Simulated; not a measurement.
Ti2AlN:
```yaml
crystal:
  lattice:
    - [2.99548, 0.00000, 0.00000]
    - [-1.49774, 2.59416, 0.00000]
    - [0.00000, 0.00000, 13.63036]
  atoms:
    - { symbol: Ti, position: [0.33333, 0.66667, 0.08520] }
    - { symbol: Ti, position: [0.66667, 0.33333, 0.91480] }
    - { symbol: Ti, position: [0.66667, 0.33333, 0.58520] }
    - { symbol: Ti, position: [0.33333, 0.66667, 0.41480] }
    - { symbol: Al, position: [0.33333, 0.66667, 0.75000] }
    - { symbol: Al, position: [0.66667, 0.33333, 0.25000] }
    - { symbol: N, position: [0.00000, 0.00000, 0.00000] }
    - { symbol: N, position: [0.00000, 0.00000, 0.50000] }
```

Relaxed with PBE.

Question: Which orbitals make up the states near the Fermi level in plane-wave PAW PBE?

Answer: Within 0.5 eV of the Fermi level: Ti 3d 84 %, Al 3p 7 %. Projections are on Löwdin-orthogonalised atomic valence shells; empty p or d shells of many metals are not among them.

Question: Tabulate the density of states.

Answer: States/eV per cell of 8 atoms, in 0.25 eV bins, energy from the Fermi level.

```csv
E (eV),total,Ti 3d,N 2p,Al 3p
-7.85,0.77,0.03,0.03,0.15
-7.60,0.79,0.04,0.03,0.20
-7.35,0.82,0.05,0.04,0.23
-7.10,0.89,0.08,0.06,0.27
-6.85,1.04,0.12,0.12,0.30
-6.60,3.60,0.71,1.51,0.38
-6.35,4.57,0.95,2.29,0.30
-6.10,3.50,0.77,1.99,0.12
-5.85,3.32,0.74,1.65,0.26
-5.60,3.49,0.75,1.75,0.33
-5.35,4.82,1.12,2.51,0.46
-5.10,7.93,2.04,4.62,0.44
-4.85,9.51,2.59,6.06,0.29
-4.60,6.17,1.77,3.66,0.31
-4.35,6.85,2.00,3.93,0.41
-4.10,1.14,0.21,0.16,0.34
-3.85,1.21,0.25,0.09,0.34
-3.60,1.07,0.25,0.05,0.28
-3.35,0.66,0.17,0.03,0.18
-3.10,0.58,0.15,0.02,0.19
-2.85,1.02,0.21,0.04,0.46
-2.60,1.44,0.27,0.09,0.76
-2.35,2.43,0.58,0.16,1.23
-2.10,4.21,1.40,0.25,1.88
-1.85,6.12,3.52,0.17,1.68
-1.60,4.84,3.12,0.08,1.15
-1.35,7.50,4.86,0.12,1.88
-1.10,7.25,4.78,0.15,1.77
-0.85,3.79,2.93,0.08,0.51
-0.60,2.64,2.12,0.05,0.28
-0.35,3.79,3.15,0.05,0.29
-0.10,3.57,3.02,0.07,0.28
0.15,3.80,3.24,0.10,0.28
0.40,3.19,2.74,0.11,0.21
0.65,4.60,4.12,0.14,0.18
0.90,4.36,3.78,0.18,0.19
1.15,8.04,6.58,0.43,0.45
1.40,8.41,7.28,0.32,0.35
1.65,6.67,5.73,0.33,0.24
1.90,7.15,6.08,0.44,0.25
2.15,10.15,8.95,0.50,0.35
2.40,11.88,10.48,0.63,0.46
2.65,5.35,4.37,0.37,0.46
2.90,6.57,5.08,0.35,0.80
3.15,7.29,5.22,0.52,1.02
3.40,7.01,4.71,0.65,0.66
3.65,7.90,5.20,0.76,0.54
```

Space group P6_3/mmc. The first step of the workflow began from a Materials Project structure, measured or hypothetical; the Crystallography Open Database copy checked does not list it. Whether it is the stable phase at ambient conditions was not checked. The cell was relaxed with PBE under the symmetry of its start; whether a distortion lowers the energy is not shown. No spin polarisation was allowed.

Potentials: the later of the program's two PAW sets.
